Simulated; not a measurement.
A starting guess for Hf₂SiN:

```yaml
crystal:
  lattice:
    - [3.16984, 0.00000, 0.00000]
    - [-1.58492, 2.74516, 0.00000]
    - [0.00000, 0.00000, 14.20888]
  atoms:
    - { symbol: Si, position: [0.33333, 0.66667, 0.75000] }
    - { symbol: Si, position: [0.66667, 0.33333, 0.25000] }
    - { symbol: Hf, position: [0.33333, 0.66667, 0.08600] }
    - { symbol: Hf, position: [0.66667, 0.33333, 0.58600] }
    - { symbol: Hf, position: [0.66667, 0.33333, 0.91400] }
    - { symbol: Hf, position: [0.33333, 0.66667, 0.41400] }
    - { symbol: N, position: [0.00000, 0.00000, 0.00000] }
    - { symbol: N, position: [0.00000, 0.00000, 0.50000] }
```

Question: What pressure and largest force component does DFT-r²SCAN with PAW potentials find here?

Answer: -2.5 GPa and 2.64 eV/Å.

Question: Cell and atoms are relaxed under the start's symmetry. What changes?

Answer: The volume shrinks by 4.4 % and the energy changes by -136 meV/atom; space group P6_3/mmc. Structure at the end of this first relaxation, on a coarse k-mesh:
```yaml
crystal:
  lattice:
    - [3.20751, 0.00000, 0.00000]
    - [-1.60376, 2.77779, 0.00000]
    - [0.00000, 0.00000, 13.26040]
  atoms:
    - { symbol: Si, position: [0.33333, 0.66667, 0.75000] }
    - { symbol: Si, position: [0.66667, 0.33333, 0.25000] }
    - { symbol: Hf, position: [0.33333, 0.66667, 0.09624] }
    - { symbol: Hf, position: [0.66667, 0.33333, 0.59624] }
    - { symbol: Hf, position: [0.66667, 0.33333, 0.90376] }
    - { symbol: Hf, position: [0.33333, 0.66667, 0.40376] }
    - { symbol: N, position: [0.00000, 0.00000, 0.00000] }
    - { symbol: N, position: [0.00000, 0.00000, 0.50000] }
```

The start of the workflow was typed in or built on a structure type; neither database checked (COD, Materials Project) lists it. Its standing as an ambient phase is unchecked. The cell was relaxed with r²SCAN under the symmetry of its start; its stability against distortions is not shown here. The run is not spin-polarised. Spin–orbit coupling is left out wherever it is not named.

Potentials: the earlier of the program's two PAW sets. The files were generated under PBE; for other functionals the program regenerates the frozen cores, and for LDA and PBEsol the local potential too.
